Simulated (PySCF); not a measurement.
**Data sheet of C6MoO6 (SMILES [O+]#[C-]->[Mo](<-[C-]#[O+])(<-[C-]#[O+])(<-[C-]#[O+])(<-[C-]#[O+])<-[C-]#[O+])**

| quantity | value | level | conditions |
|---|---|---|---|
| dipole moment | 0.00 D | B3LYP/def2-SVP, PySCF | [1] |
| dipole moment | 0.00 D | HF/def2-SVP, PySCF | [1] |
| dipole moment | 0.00 D | PBE/def2-SVP, PySCF | [1] |
| highest occupied level | -6.94 eV | B3LYP/def2-SVP, PySCF | [1] |
| highest occupied level | -9.11 eV | HF/def2-SVP, PySCF | [1] |
| highest occupied level | -6.26 eV | PBE/def2-SVP, PySCF | [1] |
| mean static polarisability | 124 bohr³ | B3LYP/def2-SVP, PySCF | [1] |
| mean static polarisability | 114 bohr³ | HF/def2-SVP, PySCF | [1] |
| mean static polarisability | 127 bohr³ | PBE/def2-SVP, PySCF | [1] |
| orbital gap | 5.03 eV | B3LYP/def2-SVP, PySCF | [1] |
| orbital gap | 10.83 eV | HF/def2-SVP, PySCF | [1] |
| orbital gap | 3.69 eV | PBE/def2-SVP, PySCF | [1] |

[1] gas phase, geometry PBE0-D3(BJ)/def2-SVP.

Each value carries the errors of the level beside it; levels differ from row to row.
